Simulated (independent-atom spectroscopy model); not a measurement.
## Simulated characterisation of La₆Ge₃I₅

Density 5.589 g/cm³ (from a cell in the Crystallography Open Database); formula mass 1690 g/mol; mass fractions La 49.4 %, Ge 12.9 %, I 37.6 %.

**Ion backscattering.** Simulated ion backscattering from a thin film (Rutherford cross sections with L'Ecuyer screening, mean atomic weights, no energy loss or resonances); ideal resolution, and atoms about as light as the ion give no peak.

Conditions: 2 MeV ⁴He ions, scattering angle 170°.

| energy (keV) | assignment | relative intensity | kinematic factor | cross section (b/sr) |
| --- | --- | --- | --- | --- |
| 1607 | Ge | 15.8 | 0.8033 | 1.33 |
| 1765 | I | 72.1 | 0.8823 | 3.65 |
| 1784 | La | 100.0 | 0.8919 | 4.22 |

**Neutron scattering length density.** Calculated from tabulated bound coherent scattering lengths (real part) and cross sections, with absorption scaled as 1/v; nuclear scattering only.

Wavelength 2.5 Å.

```
Scattering length density                                : 2.00 × 10⁻⁶ Å⁻²
Critical q                                               : 0.0100 Å⁻¹
Absorption coefficient                                   : 0.253 cm⁻¹
Incoherent coefficient                                   : 0.0177 cm⁻¹
N × coherent cross section (no crystal structure)        : 0.188 cm⁻¹
1/e length, absorption and incoherent                    : 36.9 mm
X-ray scattering length density at Cu Kα (rₑNΣf₁, Henke) : 38.9 × 10⁻⁶ Å⁻²
```
